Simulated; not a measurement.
# Is this HgPbF₄ stable against decomposition?

These are results of DFT PBE, scalar-relativistic, plane waves, PAW, not measurements. Settings: cutoff 420 eV, Γ-centred meshes spaced at most about 0.3 Å⁻¹, and about 0.25 Å⁻¹ or finer for metals (2π included), Gaussian smearing. No spin polarisation.

Formation energies are uncorrected and refer to the elements' standard structures at the same level (F₂ as a molecule). The references include crystalline Hg.

Temperature and zero-point effects are left out. Weakly bound directions are ill-defined at this level, which has no dispersion term (HgPbF4 P4/mmm). Spin–orbit coupling, which can matter for Hg and Pb, is left out.

The competitors are the elements and 8 reference phases of this chemical system (from databases or known types: Hg3F, HgF, HgF2, HgPb3, HgPbF6, PbF2, PbF3, PbF4), relaxed at the same level; other known phases may be missing.

The candidate was reached from: perovskite family, Dion-Jacobson layers, n = 1.

Space group P4/mmm (No. 123). a = 4.176 Å, b = 4.176 Å, c = 7.485 Å, α = 90.00°, β = 90.00°, γ = 90.00°
| atom | site | symmetry | x | y | z |
| --- | --- | --- | --- | --- | --- |
| Hg | 1a | 4/mmm | 0.0000 | 0.0000 | 0.0000 |
| Pb | 1d | 4/mmm | 0.5000 | 0.5000 | 0.5000 |
| F | 2g | 4mm | 0.0000 | 0.0000 | 0.6635 |
| F | 2f | mmm. | 0.5000 | 0.0000 | 0.0000 |

The lowest competing mixture at this composition:

| phase | space group | source | share of atoms | ΔE_f (eV/atom) |
| --- | --- | --- | --- | --- |
| HgF2 | Fm-3m (No. 225) | COD | 0.5000 | -1.395 |
| PbF2 | Fm-3m (No. 225) | Materials Project | 0.5000 | -2.371 |

Question: What are the hull's energy here, the candidate's formation energy and its margin?

Answer: The hull lies at -1.883 eV/atom, the weighted sum of the last column. The candidate has -1.271 eV/atom, which is 0.61 eV/atom above it. The candidate matches no cell in the subsets of the Crystallography Open Database and the Materials Project at hand. The margin is far too high for a likely synthesis.
